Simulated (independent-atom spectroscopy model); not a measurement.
Calculated for a thin film: kinematic factor at the mean atomic weight, Rutherford cross section in the laboratory frame with L'Ecuyer screening, area = atoms × cross section. Energy loss, isotope splitting and nuclear resonances are left out, resolution is ideal, and atoms about as light as the ion give no peak. Conditions: 2 MeV ⁴He ions, scattering angle 160°.

Question: Which composition gives this spectrum?

```tsv
energy (keV)	relative intensity
639	14.8
742	20.1
1288	100.0
```

In this model the signal per atom, relative to the largest, is 0.148 for the peak at 639, 0.201 for the peak at 742, 1.00 for the peak at 1288.

A. NClO
B. N₂ClO
C. N₂Cl₂O
D. N₂Cl₃O

Answer: A. Assignments: 639 N, 742 O, 1288 Cl. Intensity over signal per atom gives N 14.8/0.148 ≈ 100, O 20.1/0.201 ≈ 100, Cl 100.0/1.00 ≈ 100, in the ratio 1 : 1 : 1.
